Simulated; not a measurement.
Input and command of a plane-wave DFT calculation:

```yaml
crystal:
  lattice:
    - [2.769948498, 0.0, 0.0]
    - [-1.384974249, 2.3988457664, 0.0]
    - [0.0, 0.0, 8.8793544166]
  atoms:
    - { symbol: Mo, position: [0.0, 0.0, 0.6224852096] }
    - { symbol: Ru, position: [0.3333333333, 0.6666666667, 0.3850902532] }
    - { symbol: Pd, position: [0.0, 0.0, 0.1279245594] }
    - { symbol: Rh, position: [0.3333333333, 0.6666666667, 0.8644999778] }
basis:
  ecutwfc: 420
kpoints:
  mp_grid: { grid: [18, 18, 6] }
  band_path:
    path:
      - [[0.0, 0.0, 0.0], [0.5, 0.0, 0.0], [0.33333333, 0.33333333, 0.0], [0.0, 0.0, 0.0], [0.0, 0.0, 0.5], [0.5, 0.0, 0.5], [0.33333333, 0.33333333, 0.5], [0.0, 0.0, 0.5]]
      - [[0.5, 0.0, 0.5], [0.5, 0.0, 0.0]]
      - [[0.33333333, 0.33333333, 0.5], [0.33333333, 0.33333333, 0.0]]
    npoints: 14
hamiltonian:
  xc: pbesol
scf:
  occupations: { method: gaussian, width: 0.1 }
  n_extra_bands: 10
output:
  forces: true
  stress: true
  eigenvalues: true
  populations: true
  dos: { projected: true, de: 0.02, nscf_kmesh: { grid: [27, 27, 9] } }
  bader: true
  write_density: true
  write_potential: true
  elf: true
  volumetric_format: npy
```

```bash
dft run input.yaml --threads 1 --pin off --max-ram 2560MiB --backend cpu --events-out ev --progress --plain --runs-dir out
```

Processor: AMD EPYC (Zen 3), 1 thread, on a host shared with other jobs.

Task: Estimate time, memory and problem size.

Result: About 7.7 min on 1 thread of AMD EPYC (Zen 3) (shared host), peak memory 1.1 GiB. It solves 43 bands at 202 k points (the mesh reduced by the symmetry that the task leaves, which can be less than the crystal's) with about 1157 plane waves, in 8 SCF iterations.
